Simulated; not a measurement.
Relaxed ZrN (rock salt):

```
CELL_PARAMETERS angstrom
      0.00000     2.29325     2.29325
      2.29325     0.00000     2.29325
      2.29325     2.29325     0.00000
ATOMIC_POSITIONS crystal
  N  0.00000 0.00000 0.00000
  Zr 0.50000 0.50000 0.50000
```

The atoms are displaced by Q × the pattern below (from a DFPT mode at Γ, largest move 1; Q in Å), at fixed cell. It is one choice among 3 degenerate patterns.

```tsv
atom	x	y	z
N1	0.000	0.000	1.000
Zr2	0.000	0.000	-0.154
```

These are r2SCAN (plane waves to 500 eV, PAW, scalar-relativistic) values and carry that method's errors. k mesh 17×17×17 (Γ-centred), Fermi-Dirac smearing 0.05 eV. The energy includes the smearing's −TS. With partly filled bands, energies and forces of such displacements shift with the k mesh and the smearing. The PAW data are the program's earlier set. ZrN is run without spin polarisation. ZrN was relaxed with its symmetry unable to fall. The zero of ΔE is the undisplaced structure.

The scan covers Q from -0.100 to 0.100 Å in 13 points.

Problem. Which space group does the distorted structure have?

Solution. I4mm (No. 107), lowered from Fm-3m.

Problem. Is the energy the same for equal positive and negative displacements?

Solution. Even: the same for both signs.

Problem. Is this a single well or a double well?

Solution. A single well with its minimum at or next to zero displacement.

Problem. What is the energy change at Q = 0.100 Å?

Solution. 70 meV/cell.

Problem. What harmonic wavenumber does the curvature at Q = 0 give?

Solution. 485 cm⁻¹.

(A displaced cell: forces are minus the slopes of the energy, force constants its curvatures, and phonons follow from these.)
